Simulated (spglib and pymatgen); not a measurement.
BaTiO3 structure problem

```
BaTiO3
1.0
    2.84826     1.64444     2.33556
   -2.84826     1.64444     2.33556
    0.00000    -3.28888     2.33556
Ba Ti O
1 1 3
Direct
  0.00014   0.00014   0.00014
  0.51333   0.51333   0.51333
  0.48895   0.97972   0.48895
  0.48895   0.48895   0.97972
  0.97972   0.48895   0.48895
```

**Question.** Compute the reciprocal basis b1, b2, b3 (a_i·b_j = 2π δ_ij).

**Answer.** rows in 1/Å:
```
 1.1030   0.6368   0.8967
-1.1030   0.6368   0.8967
 0.0000  -1.2736   0.8967
```

Zone volume 3.779 Å⁻³.

**Question.** Reduce the Γ-centred 12×12×12 Monkhorst–Pack mesh by symmetry and time reversal: how many points are left?

**Answer.** 189 of 1728.

Structure: Materials Project mp-5020, relaxed with DFT. By spglib and pymatgen, symprec 0.01 Å.
